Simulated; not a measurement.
The relaxed structure here is a generated cell of Hf: the first start was made by placing the elements on the sites of a structure type, and the end was not matched to a known phase here, so it may be hypothetical. Known forms of Hf include space group No. 194.

The end point of a relaxation of Hf. Level of theory: PBEsol (plane waves to 420 eV, PAW, scalar-relativistic).

```xyz
1
Lattice="0.0000 2.2093 2.2093 2.2093 0.0000 2.2093 2.2093 2.2093 0.0000" Properties=species:S:1:pos:R:3 pbc="T T T"
Hf     0.0000     0.0000     0.0000
```

Q: Find the space group and the Wyckoff positions (tolerance 0.01 Å).

A: Space group Fm-3m (No. 225); a = b = c = 4.419 Å, α = β = γ = 90.00°

```tsv
atom	site	symmetry	x	y	z
Hf	4a	m-3m	0.0000	0.0000	0.0000
```

This is the fcc (Cu type).

Q: Give the shortest distances between elements (the closest pairs, up to four, under 3.6 Å).

A: Hf–Hf 3.12 Å.

```yaml
volume_per_atom: 21.57 Å³
density: 13.74 g/cm³
band_gap: no gap (metallic)
Density of states at the Fermi level: about 1.4 states/eV/atom (0.05 eV Fermi–Dirac broadening, 18×18×18 k-mesh)
```

No spin polarisation in the result.

The run could not lose the symmetry of its start, so the end can be a saddle point.
